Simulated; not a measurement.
The relaxed structure here is a generated cell of WS2: the first start was made by placing the elements on the sites of a structure type, and the end was not matched to a known phase here, so it may be hypothetical. Known forms of WS2 include space group No. 194.

One stationary structure of WS₂. Space group Fddd (No. 70). The numbers are results of PBEsol (plane waves to 420 eV, PAW, scalar-relativistic), not measurements.

```xyz
6
Lattice="0.0000 3.8585 4.9669 2.2145 0.0000 4.9669 2.2145 3.8585 0.0000" Properties=species:S:1:pos:R:3 pbc="T T T"
S      2.2145     5.1860     4.9669
S      2.2145     2.5309     4.9669
S      3.3218     4.4602     7.4503
S      3.3218     7.1152     7.4503
W      0.0000     0.0000     0.0000
W      1.1073     1.9292     2.4834
```

For WS2, the volume per atom is 14.15 Å³ and the density is 9.70 g/cm³. The band gap is zero (metallic). The density of states at the Fermi level is about 0.74 states/eV/atom (0.05 eV Fermi–Dirac broadening, 13×13×13 k-mesh), the shortest distances is S–S 2.52 Å; S–W 2.53 Å; W–W 3.33 Å and the k-mesh is 13×13×13.

Band energies at high-symmetry points (eV from the Fermi level; labels of this space group; no spin-orbit coupling), from −5 eV up to 0.8 eV:

```tsv
point	energies
Γ	-4.50 -4.21 -4.14 -3.76 -2.62 -1.67 -1.61 -0.40 -0.22 0.10 0.21 0.41
Y	-4.22 -4.22 -2.29 -2.29 -1.55 -1.55 -1.09 -1.09 -0.24 -0.24
T	-4.94 -4.94 -4.14 -4.14 -1.45 -1.45 -0.57 -0.57 0.21 0.21 0.66 0.66
Z	-4.51 -4.51 -3.88 -3.88 -1.96 -1.96 -0.28 -0.28
Σ0	-4.76 -4.47 -3.71 -3.02 -1.27 -1.00 -0.94 -0.17 0.24 0.39 0.65
U0	-4.76 -4.47 -3.71 -3.02 -1.27 -1.00 -0.94 -0.17 0.24 0.39 0.65
C0	-4.93 -4.93 -3.39 -3.39 -1.19 -1.19 0.07 0.07 0.43 0.43
A0	-4.93 -4.93 -3.39 -3.39 -1.19 -1.19 0.07 0.07 0.43 0.43
```

No spin polarisation in the result.

The run could not lower the symmetry of its start; a shaken copy of this end point relaxes with PBEsol to C2/m (No. 12), 0.56 eV/atom lower.
